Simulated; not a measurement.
A starting guess for Ba:

```
CELL_PARAMETERS angstrom
     -2.51250     2.51250     2.51250
      2.51250    -2.51250     2.51250
      2.51250     2.51250    -2.51250
ATOMIC_POSITIONS crystal
  Ba 0.00000 0.00000 0.00000
```

Q: What pressure does plane-wave PAW PBEsol find here?

A: -0.7 GPa.

Q: Cell and atoms are relaxed under the start's symmetry. What changes?

A: The volume shrinks by 8.6 % and the energy changes by -12 meV/atom; space group Im-3m. Structure at the end of this first relaxation, on a coarse k-mesh:
```
CELL_PARAMETERS angstrom
     -2.43800     2.43800     2.43800
      2.43800    -2.43800     2.43800
      2.43800     2.43800    -2.43800
ATOMIC_POSITIONS crystal
  Ba 0.00000 0.00000 0.00000
```

The cell was relaxed with PBEsol under the symmetry of its start. Scalar-relativistic: spin–orbit coupling is off unless named, which matters more the heavier the elements.

Potentials: the earlier of the program's two PAW sets. The files were generated under PBE; for other functionals the program regenerates the frozen cores, and for LDA and PBEsol the local potential too.
